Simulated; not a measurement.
SbTeI:
```xyz
6
Lattice="7.4352 2.1515 0.0000 -7.4352 2.1515 0.0000 -6.3911 0.0000 7.4521" Properties=species:S:1:pos:R:3 pbc="T T T"
Sb    -8.7153     2.1515     3.7497
Sb     2.3241     2.1515     3.7023
Te    -6.4138     2.1515     2.0498
Te     0.0226     2.1515     5.4023
I     -2.4756     2.1515     1.6734
I     -3.9155     2.1515     5.7787
```

Relaxed with PBE.

Q: Which orbitals make up the states near the band edges in plane-wave PAW PBE?

A: Top 1 eV of the valence band: I 5p 51 %, Te 5p 36 %, Sb 5p 7 %. Bottom 1 eV of the conduction band: Sb 5p 52 %, Te 5p 27 %, I 5p 13 %. Projections are on Löwdin-orthogonalised atomic valence shells; empty p or d shells of many metals are not among them.

Q: Tabulate the density of states.

A: States/eV per cell of 6 atoms, in 0.25 eV bins, energy from the valence-band maximum.

| E (eV) | total | I 5p | Te 5p | Sb 5p |
|---|---|---|---|---|
| -7.87 | 1.06 | 0.03 | 0.09 | 0.03 |
| -7.62 | 1.26 | 0.04 | 0.10 | 0.04 |
| -7.37 | 2.13 | 0.08 | 0.17 | 0.06 |
| -7.12 | 1.65 | 0.05 | 0.14 | 0.03 |
| -6.87 | 0.02 | 0.00 | 0.00 | 0.00 |
| -6.62 | 0.00 | 0.00 | 0.00 | 0.00 |
| -6.37 | 0.00 | 0.00 | 0.00 | 0.00 |
| -6.12 | 0.00 | 0.00 | 0.00 | 0.00 |
| -5.87 | 0.00 | 0.00 | 0.00 | 0.00 |
| -5.62 | 0.00 | 0.00 | 0.00 | 0.00 |
| -5.37 | 0.00 | 0.00 | 0.00 | 0.00 |
| -5.12 | 0.00 | 0.00 | 0.00 | 0.00 |
| -4.87 | 0.00 | 0.00 | 0.00 | 0.00 |
| -4.62 | 0.00 | 0.00 | 0.00 | 0.00 |
| -4.37 | 0.00 | 0.00 | 0.00 | 0.00 |
| -4.12 | 4.27 | 0.88 | 1.53 | 1.71 |
| -3.87 | 4.64 | 0.96 | 1.69 | 1.82 |
| -3.62 | 3.20 | 0.64 | 1.21 | 1.24 |
| -3.37 | 4.32 | 1.03 | 1.42 | 1.72 |
| -3.12 | 5.33 | 1.85 | 1.33 | 1.95 |
| -2.87 | 5.39 | 1.87 | 1.45 | 1.87 |
| -2.62 | 4.87 | 1.70 | 1.37 | 1.61 |
| -2.37 | 3.92 | 1.51 | 1.07 | 1.13 |
| -2.12 | 4.98 | 2.18 | 1.37 | 1.16 |
| -1.87 | 5.67 | 3.09 | 1.43 | 0.90 |
| -1.62 | 7.60 | 3.92 | 2.47 | 0.91 |
| -1.37 | 7.87 | 4.18 | 2.70 | 0.66 |
| -1.12 | 9.22 | 5.33 | 2.95 | 0.61 |
| -0.87 | 10.90 | 6.26 | 3.44 | 0.75 |
| -0.62 | 6.85 | 3.49 | 2.45 | 0.45 |
| -0.37 | 5.05 | 2.27 | 1.95 | 0.31 |
| -0.12 | 1.91 | 0.54 | 0.95 | 0.23 |
| 0.13 | 0.00 | 0.00 | 0.00 | 0.00 |
| 0.38 | 0.00 | 0.00 | 0.00 | 0.00 |
| 0.63 | 0.00 | 0.00 | 0.00 | 0.00 |
| 0.88 | 0.03 | 0.00 | 0.01 | 0.01 |
| 1.13 | 0.44 | 0.06 | 0.11 | 0.22 |
| 1.38 | 2.03 | 0.27 | 0.50 | 1.08 |
| 1.63 | 2.89 | 0.36 | 0.80 | 1.49 |
| 1.88 | 5.85 | 0.77 | 1.56 | 3.10 |
| 2.13 | 6.47 | 1.03 | 1.49 | 3.49 |
| 2.38 | 6.40 | 0.91 | 1.68 | 3.30 |
| 2.63 | 3.63 | 0.40 | 1.06 | 1.85 |
| 2.88 | 8.28 | 0.70 | 2.74 | 4.22 |
| 3.13 | 5.70 | 0.42 | 1.94 | 2.86 |
| 3.38 | 2.51 | 0.14 | 0.87 | 1.22 |
| 3.63 | 2.46 | 0.11 | 0.86 | 1.19 |
| 3.88 | 1.31 | 0.03 | 0.47 | 0.64 |
| 4.13 | 0.00 | 0.00 | 0.00 | 0.00 |
| 4.38 | 0.02 | 0.00 | 0.00 | 0.00 |
| 4.63 | 0.70 | 0.00 | 0.01 | 0.02 |
| 4.88 | 1.32 | 0.01 | 0.02 | 0.03 |
| 5.13 | 3.12 | 0.02 | 0.04 | 0.05 |
| 5.38 | 2.67 | 0.02 | 0.03 | 0.03 |
| 5.63 | 2.96 | 0.02 | 0.03 | 0.04 |

Space group C2/m. The workflow started from a Materials Project entry (that database holds measured and hypothetical structures alike); the Crystallography Open Database files this formula in space group No. 12, but the cells were not matched. Its standing as an ambient phase is unchecked. The cell was relaxed with PBE under the symmetry of its start; its stability against distortions is not shown here. A crystal of weakly bound chains computed without a dispersion correction: the cell and the soft elastic constants depend strongly on that. Spin–orbit coupling is left out wherever it is not named.

Potentials: the later of the program's two PAW sets.
